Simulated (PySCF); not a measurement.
C3H8Si2 (SMILES C=C1C[SiH2][SiH2]1): properties at several levels of theory

**Molecular properties.** Dipole moment: 0.34 D (B3LYP/def2-TZVP, PySCF) [1]. Dipole moment: 0.45 D (PBE/def2-TZVP, PySCF) [1]. Highest occupied level: -7.03 eV (B3LYP/def2-TZVP, PySCF) [1]. Highest occupied level: -6.20 eV (PBE/def2-TZVP, PySCF) [1]. Mean static polarisability: 93.1 bohr³ (B3LYP/def2-TZVP, PySCF) [1]. Mean static polarisability: 95.5 bohr³ (PBE/def2-TZVP, PySCF) [1]. Orbital gap: 6.17 eV (B3LYP/def2-TZVP, PySCF) [1]. Orbital gap: 4.57 eV (PBE/def2-TZVP, PySCF) [1].

[1] gas phase, geometry TPSSh-D3(BJ)/def2-SVP.

Each value carries the errors of the level beside it; levels differ from row to row.
